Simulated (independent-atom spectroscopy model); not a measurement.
SmZnPO: X-ray fluorescence

Material: SmZnPO, density 6.228 g/cm³ (from a DFT-relaxed cell). Calculated with the Sherman equation for a thick sample under monochromatic light: primary fluorescence only, ideal detector. Only a fixed set of main lines is modelled (Kα, Kβ; from Sc Lℓ, Lη, Lα, Lβ1-4,6,15, Lγ1-3; from Gd Mα and Mβ, which are rough), and Siegbahn partners within 80 eV are merged at their weighted mean. Lines under 1 keV or 0.3 % are left out.

Input settings:

```yaml
task: "xrf"
elements: ["Sm", "Zn", "P", "O"]
counts: [1, 1, 1, 1]
density: 6.228   # g/cm^3
photon_energy: 59.54   # keV
incidence_angle: 30   # deg
take_off_angle: 60   # deg
```

Conditions: 59.54 keV photons, incidence 30°, take-off 60° from the surface.

```csv
energy (keV),assignment,relative intensity,depth (μm)
5.633,"Sm Lα1,2",1.2,6.4
6.206,Sm Lβ1,0.85,8.1
6.587,"Sm Lβ2,15",0.30,9.3
8.631,"Zn Kα1,2",0.43,5.8
39.522,Sm Kα2,54.6,80
40.118,Sm Kα1,100.0,81
45.294,Sm Kβ3,11.4,88
45.414,Sm Kβ1,22.0,89
46.581,Sm Kβ2,7.6,90
```

The depth is the 1/e sampling depth of each line in this geometry.

No peak is listed for P, O: its lines are not excited, lie outside the range or fall under the cut.
